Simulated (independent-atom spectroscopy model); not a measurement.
Simulated: angle-resolved photoelectron peak ratio of a uniform film on a substrate, with effective attenuation lengths from TPP-2M inelastic mean free paths (nominal band gaps) corrected for elastic scattering by the single-scattering albedo, Dirac-Hartree-Slater cross sections, magic-angle geometry in the dipole approximation. Angles are from the surface normal. Film TaN (13.85 g/cm³) on InP (4.81 g/cm³), photon energy 1486.7 eV, peaks Ta 4d5/2 (film) and In 3d5/2 (substrate).

Attenuation lengths: 1.39 nm for the film peak in the film, 1.20 nm for the substrate peak in the film and 1.98 nm in the substrate.

Problem. The model is R = R∞·[1 − exp(−d/(L_f cos θ))]/exp(−d/(L_s cos θ)), with L_f and L_s the lengths of the film and substrate peaks in the film, and R∞ = 1.069 the ratio of the two bulk signals. How thick is the film?

```csv
emission angle (°),film/substrate ratio
0,1.26
10,1.29
20,1.39
30,1.58
40,1.93
45,2.22
50,2.63
55,3.26
```

Solution. d = 1.0 nm. At normal emission 1 − exp(−d/L_f) = 0.512 and exp(−d/L_s) = 0.435, which gives R ≈ 1.26.
